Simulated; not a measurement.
**Question.** Monolayer ScAs4Ge2 (MA2Z4 (octahedral core, outer Z over the far inner Z)-type, P-3m1 in the vacuum cell, 7 atoms) is relaxed with plane-wave PAW r²SCAN+D4. What in-plane lattice and thickness result?

**Answer.** a = 3.794 Å; 10.08 Å between the outermost nuclei.

Electronic character: metallic. Work function: 5.35 eV. Gap with spin–orbit coupling: none. Bader charges: As -0.98 to -0.32, Ge +0.49, Sc +1.61 e.

The layer was typed in or built on a layer type; whether it exists free-standing was not checked. Symmetry was held in the r²SCAN+D4 relaxation; its stability against distortions is not shown here. The workflow began spin-polarised and lost its moments. The cell computed holds a single Sc atom, so no antiferromagnetic order was within reach. Scalar-relativistic: spin–orbit coupling is off unless named, which matters more the heavier the elements.

Potentials: the later of the program's two PAW sets.
